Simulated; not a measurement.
# Data sheet: MgSnN$_{2}$ (DFT)

MgSnN2:
```
MgSnN2
1.0
    5.85950     0.00000     0.00000
    0.00000     6.81517     0.00000
    0.00000     0.00000     5.42678
Mg Sn N
4 4 8
Direct
  0.58296   0.87544   0.99306
  0.41704   0.12456   0.49306
  0.91704   0.37544   0.49306
  0.08296   0.62456   0.99306
  0.58393   0.37431   0.99572
  0.41607   0.62569   0.49572
  0.91607   0.87431   0.49572
  0.08393   0.12569   0.99572
  0.57928   0.37746   0.37567
  0.42072   0.62254   0.87567
  0.92072   0.87746   0.87567
  0.07928   0.12254   0.37567
  0.58435   0.87295   0.37656
  0.41565   0.12705   0.87656
  0.91565   0.37295   0.87656
  0.08435   0.62705   0.37656
```

Space group Pna2_1 (No. 33); conventional cell a = 5.8595 Å, b = 6.8152 Å, c = 5.4268 Å, α = β = γ = 90.00°.

Method: DFT-LDA with PAW potentials. Structure relaxed to zero pressure with the same functional. Other levels are named where they apply.

Cell and energy:

| Property | Value |
|---|---|
| Volume per atom | 13.54 Å³ |
| Density | 5.24 g/cm³ |
| Formation energy from the elements (no fitted shifts) | -0.57 eV/atom |

Electronic structure:

| Item | Result |
|---|---|
| Band gap | 1.26 eV (direct) |
| Valence-band maximum | at Γ |
| Conduction-band minimum | at Γ |
| Electron effective mass | 0.15, 0.17, 0.17 mₑ (principal values) |
| Hole effective mass | 0.14, 4.4, 6.5 mₑ (principal values) |

Mechanics:

| Item | Value |
|---|---|
| Bulk modulus (Birch–Murnaghan fit) | 135 GPa |
| Pressure derivative B′ | 4.2 |
| Elastic constants (relaxed ions, GPa) | C11 = 234, C22 = 219, C33 = 219, C12 = 105, C13 = 84.8, C23 = 85.9, C44 = 62.5, C55 = 57.8, C66 = 65.8 |
| Mechanical stability | stable (all eigenvalues of C positive) |
| Hill bulk and shear moduli | 136 and 63.5 GPa |
| Young's modulus | 165 GPa |
| Poisson's ratio | 0.30 |
| Debye temperature from the elastic constants | 485 K |
| Piezoelectric stress constants (proper, relaxed ions, C/m²) | e15 = -0.43, e24 = -0.38, e31 = -0.58, e32 = -0.63, e33 = 1.41 |

Phonons:

| Quantity | Result |
|---|---|
| Highest zone-centre frequency (without LO–TO term) | 670 cm^-1 |
| Zone-centre stability | no imaginary mode at Γ |

Symmetry was held in the LDA relaxation. Signs of piezoelectric constants follow the polarity of the cell as given. The references are the lowest solids computed at this level, not always the standard phases (solids in place of the gases). Scalar-relativistic: spin–orbit coupling is off unless named, which matters more the heavier the elements.

Potentials: the later of the program's two PAW sets.
